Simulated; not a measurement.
LiH (relaxed cell; the first relaxation started from a slightly larger one):
```yaml
crystal:
  lattice:
    - [0.00000, 2.00340, 2.00340]
    - [2.00340, 0.00000, 2.00340]
    - [2.00340, 2.00340, 0.00000]
  atoms:
    - { symbol: Li, position: [0.00000, 0.00000, 0.00000] }
    - { symbol: H, position: [0.50000, 0.50000, 0.50000] }
```

A property workflow with DFT-PBE with PAW potentials, all on one shared machine, so costs are rough. They are CPU times relative to one bare SCF run on the 12×12×12 mesh, and much of their spread comes from how many SCF runs and extra k-points a step takes.

| step | k-mesh, cutoff | relative cost |
|---|---|---|
| first relaxation (coarse mesh) | 10×10×10, 420 eV | 3 |
| final relaxation | 12×12×12, 420 eV | 3 |
| SCF, bands and DOS | 12×12×12 (DOS: 18×18×18), 420 eV | 5 |
| effective masses | 12×12×12, 420 eV | 1 |
| six volumes for the equation of state | 12×12×12, 420 eV | 6 |

Space group Fm-3m (rock salt). Symmetry was held in the PBE relaxation.

Potentials: the later of the program's two PAW sets.
